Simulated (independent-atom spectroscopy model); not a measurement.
Microprobe k-ratios of MnB

Material: MnB, density 6.365 g/cm³ (from a cell in the Crystallography Open Database). k-ratios are calculated against notional pure-element standards by Monte Carlo with 8000 tracks; absorption is included, secondary fluorescence is not, and H to Be give no line. Absorption of lines under 1 keV comes from tables that are poor there, so their k-ratios are uncertain by tens of per cent; lines near an edge of the matrix are ill-defined too.

Beam 20 keV at normal incidence, take-off angle 40°.

```tsv
line	mass share (%)	k-ratio	k / mass fraction	escaping fraction	mean depth (nm)
Mn Kα	83.6	0.807	0.97	0.98	390
B Kα	16.4	0.0521	0.32	0.04	520
```

Run: 1.1 s of CPU time on 1 thread of Intel(R) Xeon(R) Processor @ 2.60GHz (shared host), peak memory 0.87 GiB. The time includes the standards where they had not yet been cached.
